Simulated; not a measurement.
## How far is this La₂HfO₂ from the hull?

All numbers below come from an electronic-structure code, DFT PBE, scalar-relativistic, plane waves, PAW. Settings: cutoff 420 eV, Γ-centred meshes spaced at most about 0.3 Å⁻¹, and about 0.25 Å⁻¹ or finer for metals (2π included), Gaussian smearing. No spin polarisation.

Formation energies are uncorrected and refer to the elements' standard structures at the same level (O₂ as a molecule).

Temperature and zero-point effects are left out. Spin–orbit coupling, which can matter for Hf, is left out.

The competitors are the elements and 5 reference phases of this chemical system (from databases or known types: HfO2, La2Hf2O7, La2O3, LaO, LaO2), relaxed at the same level; other known phases may be missing.

The candidate was reached from: random cell.

```
La Hf O
1.0
     5.54593    0.00000    0.00000
    -2.77296    4.80292    0.00000
     0.00000    0.00000    4.40583
La Hf O
2 1 2
Direct
  0.33333 0.66667 0.50000
  0.66667 0.33333 0.50000
  0.00000 0.00000 0.00000
  0.33333 0.66667 0.00000
  0.66667 0.33333 0.00000
```

The lowest competing mixture at this composition:

```tsv
phase	space group	source	share of atoms	ΔE_f (eV/atom)
La	-	element	0.1333	0.000
Hf	-	element	0.2000	-0.0012
La2O3	Ia-3 (No. 206)	COD	0.6667	-3.419
```

The lowest database cell of Hf (-0.0012) lies slightly below the reference, hence the non-zero entry.

Task: What are the hull's energy here, the candidate's formation energy and its margin?

Result: The hull lies at -2.280 eV/atom, the weighted sum of the last column. The candidate has -0.900 eV/atom, which is 1.38 eV/atom above it. The candidate matches no cell in the subsets of the Crystallography Open Database and the Materials Project at hand. A phase this far over the hull is unlikely to be made.
